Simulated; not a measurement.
GeI:
```xyz
4
Lattice="4.3035 0.0000 0.0000 -2.1517 3.7269 0.0000 0.0000 0.0000 38.0000" Properties=species:S:1:pos:R:3 pbc="T T F"
Ge     0.0000     2.4846    18.6567
Ge     2.1517     1.2423    19.3433
I      0.0000     2.4846    16.0954
I      2.1517     1.2423    21.9046
```
Free-standing layer in the xy plane with vacuum along z and no interaction between images.

Relaxed with PBE. Special points in fractions of this cell's reciprocal vectors: Γ (0.000, 0.000, 0.000); M (0.500, 0.000, 0.000); K (0.333, 0.333, 0.000).

Question: List the band energies nearest the Fermi level at these points for PBE with spin–orbit coupling in a plane-wave PAW code.

Answer: In eV from the Fermi level; about four levels below and three above (degenerate sets whole), none deeper than 8.9 eV; points with the same levels are listed once.

| k | below | above |
|---|---|---|
| Γ | -0.67 -0.67 -0.35 -0.35 | 0.16 0.16 1.55 1.55 |
| M | -1.35 -1.35 -0.70 -0.70 | 0.58 0.58 2.46 2.46 |
| K | -1.84 -1.84 -1.59 -1.59 | 2.44 2.44 2.51 2.51 |

Space group P-3m1 (capped honeycomb (chair)-type). The layer was typed in or built on a layer type; whether it exists free-standing was not checked. The PBE relaxation kept the symmetry of its start; its stability against distortions is not shown here.

Potentials: the later of the program's two PAW sets.
